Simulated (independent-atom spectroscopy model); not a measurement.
Model calculation of the specular X-ray reflectivity by Parratt recursion with Névot-Croce roughness and Henke factors; no beam divergence or background; θ is the grazing angle of incidence, not 2θ. Photon energy 10000 eV (λ = 1.2398 Å).

Task: A film of InP lies on Si (density 2.33 g/cm³, roughness 0.43 nm). What thickness, density and surface roughness give this curve?

(θ (°), log₁₀ R): (0.100, -0.02), (0.150, -0.04), (0.200, -0.22), (0.250, -0.53), (0.300, -1.02), (0.350, -1.74), (0.400, -2.57), (0.450, -2.44), (0.500, -2.33), (0.550, -2.46), (0.600, -2.79), (0.650, -3.37), (0.700, -3.98), (0.750, -3.63), (0.800, -3.44), (0.850, -3.49), (0.900, -3.74), (0.950, -4.25), (1.000, -5.21), (1.050, -4.77), (1.100, -4.39), (1.150, -4.34), (1.200, -4.50), (1.250, -4.91), (1.300, -5.86), (1.350, -6.16), (1.400, -5.35), (1.450, -5.16), (1.500, -5.23), (1.550, -5.52), (1.600, -6.11), (1.650, -7.02), (1.700, -6.29), (1.750, -5.98), (1.800, -5.96), (1.850, -6.13), (1.900, -6.49), (1.950, -6.97), (2.000, -7.00), (2.050, -6.77)

Result: The curve was made with thickness 10.9 nm, density 4.53 g/cm³ and roughness 0.7 nm. In a fit the fringe spacing fixes the thickness, the fringe contrast, and the critical angle where the film's is the higher one, the density, and the decay at high angle the roughness. Three successive clear minima on this grid, from 1.35° to 2°, give λ/(2Δsin θ) ≈ 11 nm without a refraction correction.
